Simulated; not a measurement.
# Relaxation of Al₄Zn₃GaN₈

These are results of DFT r2SCAN, scalar-relativistic, plane waves, PAW, not measurements. Run with 500 eV cutoff, 8×8×8 k-mesh, Gaussian smearing of 0.10 eV, no spin polarisation.

What was changed: 3 of 4 Ga sites taken by Zn, cell and atoms relaxed.

A cell with an odd number of electrons and no spin polarisation is a metal by construction and may be lower with spin.

Command:

```bash
dft run input.yaml --threads 2 --pin off --max-ram 5120MiB --backend cpu --events-out ev --progress --plain --runs-dir out
```

Input:

```yaml
crystal:
  lattice:
    - [-3.0898230911, -3.0898230911, -4.629370596]
    - [3.0898230911, -3.0898230911, 4.629370596]
    - [-3.0898230911, 3.0898230911, 4.629370596]
  atoms:
    - { symbol: Al, position: [0.0, 0.0, 0.5] }
    - { symbol: Al, position: [0.0, 0.5, 0.0] }
    - { symbol: Al, position: [0.5, 0.0, 0.0] }
    - { symbol: Al, position: [0.5, 0.5, 0.5] }
    - { symbol: Ga, position: [1.0, 1.0, 0.0] }
    - { symbol: Zn, position: [0.0, 0.5, 0.5] }
    - { symbol: Zn, position: [0.5, 1.0, 0.5] }
    - { symbol: Zn, position: [0.5, 0.5, 0.0] }
    - { symbol: "N", position: [0.75, 0.8655809367, 0.6155809367] }
    - { symbol: "N", position: [0.75, 0.3655809367, 0.1155809367] }
    - { symbol: "N", position: [0.25, 0.8655809367, 0.1155809367] }
    - { symbol: "N", position: [0.25, 0.3655809367, 0.6155809367] }
    - { symbol: "N", position: [0.75, 0.8844190633, 0.1344190633] }
    - { symbol: "N", position: [0.75, 0.3844190633, 0.6344190633] }
    - { symbol: "N", position: [0.25, 0.8844190633, 0.6344190633] }
    - { symbol: "N", position: [0.25, 0.3844190633, 0.1344190633] }
basis:
  ecutwfc: 500
kpoints:
  mp_grid: { grid: [8, 8, 8] }
hamiltonian:
  xc: r2scan
scf:
  occupations: { method: gaussian, width: 0.1 }
output:
  forces: true
  stress: true
  eigenvalues: true
relax:
  adjacent_minimum: "off"
  f_tol: 0.015
  max_steps: 60
  cell: { stress_tol: 0.15 }
```

F is the free energy. Steps run on the plane waves of an earlier cell, but the last one, and at times one on the way, on a freshly chosen basis, so a repeated geometry can differ a little in energy.

Steps:

```tsv
step	F − F(1) (eV)	largest force component (eV/Å)	V (Å³/atom)	P (GPa)
1	0.0000	0.676	11.049	-0.03
2	-0.0550	0.298	11.050	0.01
3	-0.0673	0.026	11.056	0.00
4	-0.0673	0.007	11.058	-0.02
5	-0.0674	0.007	11.058	-0.02
```

Relaxed structure:

```
CELL_PARAMETERS angstrom
-3.10043 -3.10043 -4.60159
3.10043 -3.10043 4.60159
-3.10043 3.10043 4.60159
ATOMIC_POSITIONS crystal
Al 0.99652 0.99826 0.49826
Al 0.00348 0.50174 0.00174
Al 0.50000 0.99826 0.00174
Al 0.50000 0.50174 0.49826
Ga 0.00000 0.00000 0.00000
Zn 0.00000 0.50000 0.50000
Zn 0.50000 0.00029 0.50029
Zn 0.50000 0.49971 0.99971
N 0.75501 0.86721 0.62222
N 0.75017 0.36379 0.11396
N 0.24499 0.86721 0.11220
N 0.24983 0.36379 0.61362
N 0.75501 0.88780 0.13279
N 0.75017 0.38638 0.63621
N 0.24983 0.88604 0.63621
N 0.24499 0.37778 0.13279
```

It takes space group I-4m2 (No. 119, tetragonal). The conventional cell has a = 6.201 Å, b = 6.201 Å, c = 9.203 Å, α = 90.00°, β = 90.00°, γ = 90.00°. Al (site symmetry 2) is surrounded by 4 N at 1.88 Å. Around Ga (site symmetry -4m2) lie 4 N at 1.95 Å. Zn (site symmetry -4m2) has 4 N at 1.99 Å as nearest neighbours. Around Zn (site symmetry 2mm) lie 4 N at 1.99 to 2.00 Å. N (site symmetry m) is surrounded by 2 Al at 1.88 Å and 1 Ga at 1.95 Å and 1 Zn at 2.00 Å. Around N (site symmetry m) lie 2 Al at 1.88 Å and 2 Zn at 1.99 Å.

The run converged. Time: 2.8 min on 2 threads of Intel(R) Xeon(R) 6975P-C (Granite Rapids) (shared host), peak memory 1.4 GiB.